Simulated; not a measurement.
GaAs:
```xyz
2
Lattice="0.0000 2.8296 2.8296 2.8296 0.0000 2.8296 2.8296 2.8296 0.0000" Properties=species:S:1:pos:R:3 pbc="T T T"
Ga     0.0000     0.0000     0.0000
As     4.2444     4.2444     4.2444
```

Relaxed with PBEsol. Special points in fractions of this cell's reciprocal vectors: Γ (0.000, 0.000, 0.000); X (0.500, 0.000, 0.500); U (0.625, 0.250, 0.625); K (0.375, 0.375, 0.750); L (0.500, 0.500, 0.500); W (0.500, 0.250, 0.750).

Q: List the band energies nearest the valence-band maximum at these points for PBEsol with spin–orbit coupling (plane waves, PAW).

A: In eV from the valence-band maximum; about four levels below and three above (degenerate sets whole), none deeper than 8.9 eV; points with the same levels are listed once.

```csv
k,below,above
Γ,0.00 0.00 0.00 0.00,0.31 0.31 3.46 3.46
X,-2.84 -2.84 -2.75 -2.75,1.25 1.25 1.47 1.47
U,-4.03 -3.97 -2.37 -2.37,1.76 1.77 4.42
L,-1.36 -1.36 -1.15 -1.15,0.81 0.81 4.44 4.44
W,-3.73 -3.61 -3.49 -3.45,4.35 4.52 4.55
```

Space group F-43m (zinc blende). The cell was relaxed with PBEsol under the symmetry of its start.

Potentials: the earlier of the program's two PAW sets. The files were generated under PBE; for other functionals the program regenerates the frozen cores, and for LDA and PBEsol the local potential too.
